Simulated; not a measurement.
A plane-wave DFT run (scalar-relativistic PAW potentials unless the input names others): input and command.

```yaml
crystal:
  lattice:
    - [5.47859615, 0.0, 0.0]
    - [0.0, -5.47859615, 0.0]
    - [0.0, 0.0, -5.47859615]
  atoms:
    - { symbol: Zr, position: [0.0, 1.0, 1.0] }
    - { symbol: Zr, position: [0.5, 0.5, 1.0] }
    - { symbol: Zr, position: [0.5, 1.0, 0.5] }
    - { symbol: Zr, position: [0.0, 0.5, 0.5] }
    - { symbol: Ge, position: [0.5, 0.0, 0.0] }
    - { symbol: Ge, position: [0.0, 0.5, 0.0] }
    - { symbol: Ge, position: [0.0, 0.0, 0.5] }
    - { symbol: Ge, position: [0.5, 0.5, 0.5] }
basis:
  ecutwfc: 420
kpoints:
  mp_grid: { grid: [8, 8, 8] }
hamiltonian:
  xc: pbe
scf:
  occupations: { method: gaussian, width: 0.1 }
  max_iter: 75
output:
  forces: true
  eigenvalues: true
  stress: true
total_charge: 6
```

```bash
dft run input.yaml --threads 1 --pin off --max-ram 2560MiB --backend cpu --events-out ev --progress --plain --runs-dir out
```

Abridged log:
```
Basis set: ecut = 420 eV, 3191 PW (Γ), exchange–correlation on 80×80×80 points (8 copies of the dense FFT grid, shifted against one another)
Bands: 59, of which v1, the nominal top of the filled ones, is band 49 counted from 1 (48 counted from 0)
Symmetry: 192 space group operations
k-points: 35 of 512
SCF iter   1: F=—  HF=-34008.665458 eV  |F-HF|=—  |Δ(HF+E_count)|=         —  Δρ=1.66e-1  dr2=3.36e1  ethr=1.77e-3  ⟨swp⟩=4.5  Hψ=7250  notcnv=0  defer=1
SCF iter   2: F=—  HF=-33997.294551 eV  |F-HF|=—  |Δ(HF+E_count)|=    1.14e1  Δρ=8.04e-2  dr2=9.44e0  ethr=1.77e-3  ⟨swp⟩=3.4  Hψ=5103  notcnv=0  defer=100
SCF iter   3: F=—  HF=-33993.303938 eV  |F-HF|=—  |Δ(HF+E_count)|=    3.99e0  Δρ=2.72e-2  dr2=1.39e0  ethr=1.77e-3  ⟨swp⟩=2.5  Hψ=3994  notcnv=0  defer=100
SCF iter   4: F=—  HF=-33992.739468 eV  |F-HF|=—  |Δ(HF+E_count)|=   5.64e-1  Δρ=8.72e-3  dr2=5.50e-2  ethr=1.42e-3  ⟨swp⟩=2.2  Hψ=3525  notcnv=0  defer=97
SCF iter   5: F=—  HF=-33992.751762 eV  |F-HF|=—  |Δ(HF+E_count)|=   1.23e-2  Δρ=2.60e-3  dr2=6.04e-3  ethr=5.61e-5  ⟨swp⟩=2.0  Hψ=2992  notcnv=0  defer=97
SCF iter   6: F=—  HF=-33992.749001 eV  |F-HF|=—  |Δ(HF+E_count)|=   2.76e-3  Δρ=6.20e-4  dr2=4.70e-4  ethr=6.17e-6  ⟨swp⟩=2.0  Hψ=3124  notcnv=0  defer=97
SCF iter   7: F=—  HF=-33992.748940 eV  |F-HF|=—  |Δ(HF+E_count)|=   6.01e-5  Δρ=1.08e-4  dr2=2.12e-5  ethr=4.80e-7  ⟨swp⟩=2.1  Hψ=3302  notcnv=0  defer=97
SCF iter   8: F=—  HF=-33992.748951 eV  |F-HF|=—  |Δ(HF+E_count)|=   1.02e-5  Δρ=1.96e-5  dr2=4.96e-7  ethr=2.16e-8  ⟨swp⟩=2.0  Hψ=3504  notcnv=0  defer=94
SCF iter   9: F=-33992.748951 eV  HF=-33992.748951 eV  |F-HF|=8.56e-9  |Δ(HF+E_count)|=   3.59e-7  Δρ=3.72e-6  dr2=1.38e-8  ethr=1.02e-10  ⟨swp⟩=9.7  Hψ=9162  notcnv=0
SCF 1 converged in 9 iterations: F = -33992.748951 eV  dr2 = 1.38e-8
SCF converged after 9 iterations
Free energy (F): -33992.748951 eV
Harris-Foulkes:  -33992.748951 eV  (|F-HF|=8.56e-9)
Internal energy: -33992.709565 eV  (E = F + TS)
E sigma→0 (E₀):  -33992.729258 eV
Entropy (-TS):   -0.039386 eV (-4.923 meV/atom)
Fermi energy:    11.487623 eV
--- Forces (eV/Å), atoms counted from 1 ---
  atom   1  Zr     0.00000000     0.00000000     0.00000000
  atom   2  Zr     0.00000000     0.00000000     0.00000000
  atom   3  Zr     0.00000000     0.00000000     0.00000000
  atom   4  Zr     0.00000000     0.00000000     0.00000000
  atom   5  Ge     0.00000000     0.00000000     0.00000000
  atom   6  Ge     0.00000000     0.00000000     0.00000000
  atom   7  Ge     0.00000000     0.00000000     0.00000000
  atom   8  Ge     0.00000000     0.00000000     0.00000000
--- Stress (GPa, compression-positive) ---
       33.835513       0.000000       0.000000
        0.000000      33.835513       0.000000
        0.000000       0.000000      33.835513
  P = ⅓ Tr σ = 33.8355 GPa (338.355 kbar)
```

**Question.** What should be changed?

**Answer.** The fault is a net charge on a solid that should be neutral, 6 electrons a cell too few, offset by a uniform background, so that energy and pressure hang on that convention (total_charge: not typed → 6, the first being the value of the sound run). Setting it back cures it. The run converged all the same, with a total energy on another zero, pressure 33.84 GPa (with the neutralising background of the charged cell), largest force 0.000 eV/Å, no gap on the mesh, so convergence alone doesn't show that an input is right. A reference run on usual settings, whose relaxation ended at this geometry, converged, and the end of its own relaxation has pressure -0.01 GPa, largest force 0.000 eV/Å, no gap on the mesh.

The run took 30 s on 1 thread of Arm Neoverse V1 (shared host), peak memory 0.54 GiB.